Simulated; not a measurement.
With r²SCAN in a plane-wave PAW code, CsCaBr3 in the cubic perovskite structure (Pm-3m) relaxes to a = 5.708 Å. Cs has 12 nearest neighbours from 4.04 Å (cuboctahedral); Ca has 6 nearest neighbours from 2.85 Å (octahedral). Against the elements it lies at -2.25 eV/atom, with no fitted shifts.

It is gapped at this level: 5.20 eV (indirect). The valence maximum lies at R and the conduction minimum at Γ. HSE06 on the same cell gives 5.63 eV. Gap from r²SCAN with spin–orbit coupling: 5.11 eV. Electrons at the band edge weigh 0.34 mₑ (isotropic).

The bulk modulus is 22.4 GPa. The relaxed-ion elastic constants in GPa are C11 = 49.4, C12 = 9.0, C44 = 9.2. The elastic constants imply a Debye temperature near 184 K. Perturbation theory gives ε∞ = 2.87. Letting the ions move raises it to ε0 = 10.3. Born charges are Cs +1.31, Ca +2.44, Br -1.25 e. The phonon dispersion is unstable, down to 19i cm⁻¹. Without the LO–TO term the highest mode at Γ lies at 6.12 THz. Bader charges are Cs +0.88, Ca +1.56, Br -0.82 e.

The first step of the workflow began from a Materials Project structure, measured or hypothetical; the Crystallography Open Database copy checked does not list it. Whether it is the stable phase at ambient conditions was not checked. Symmetry was held in the r²SCAN relaxation; phonons show weakly imaginary modes. The references are the lowest solids computed at this level, not always the standard phases. Scalar-relativistic: spin–orbit coupling is off unless named, which matters more the heavier the elements.

Potentials: the later of the program's two PAW sets.
